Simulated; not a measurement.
Polymorphs of Ge, each relaxed with PBE in a plane-wave PAW code:

A: empty type-II clathrate framework (Fd-3m), a = 15.463 Å, b = 15.463 Å, c = 15.463 Å, α = 90.00°, β = 90.00°, γ = 90.00°

B: diamond (Fd-3m)
a = b = c = 5.762 Å, α = β = γ = 90.00°

| atom | site | symmetry | x | y | z |
|---|---|---|---|---|---|
| Ge | 8b | -43m | 0.5000 | 0.5000 | 0.5000 |

Q: Order them by energy per atom at 0 K (lowest first) at the level PBE.

A: B (+0 meV/atom), A (+25 meV/atom)

Q: Give each one's gap.

A: A 0.64 eV; B no gap in PBE, which fails here: real diamond-type Ge is a semiconductor with a small indirect gap.

Not the usual ambient phase: A. All cells were relaxed under the symmetry of their starts (and spin orders); stability against distortions was not tested throughout. Spin–orbit coupling is left out wherever it is not named.

Energies hold the estimated change up to a 700 eV cutoff; steps of a few meV lie near the error of the meshes.

Potentials: the earlier of the program's two PAW sets.
